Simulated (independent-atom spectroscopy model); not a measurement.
k-ratios are calculated against notional pure-element standards by Monte Carlo with 8000 tracks; absorption is included, secondary fluorescence is not, and H to Be give no line.

Task: At 20 keV and take-off angle 52.5° a compound of density 6.593 g/cm³ gives the k-ratios Na Kα 0.0109, Mo Lα 0.368, Se Lα 0.421. It holds only these elements. What is its simplest formula?

Result: The composition follows by iterating the matrix correction: NaMo₆Se₈, with mass fractions Na 1.9 %, Mo 46.8 %, Se 51.3 %. The matrix corrections, mass fraction over k-ratio, are Na 1.71, Mo 1.27, Se 1.22; the escaping fractions of the generated X-rays are Na 0.38, Mo 0.63, Se 0.57.

Run: 0.78 s of CPU time on 1 thread of Intel(R) Xeon(R) Processor @ 2.60GHz (shared host), peak memory 0.87 GiB. The time includes the standards where they had not yet been cached.
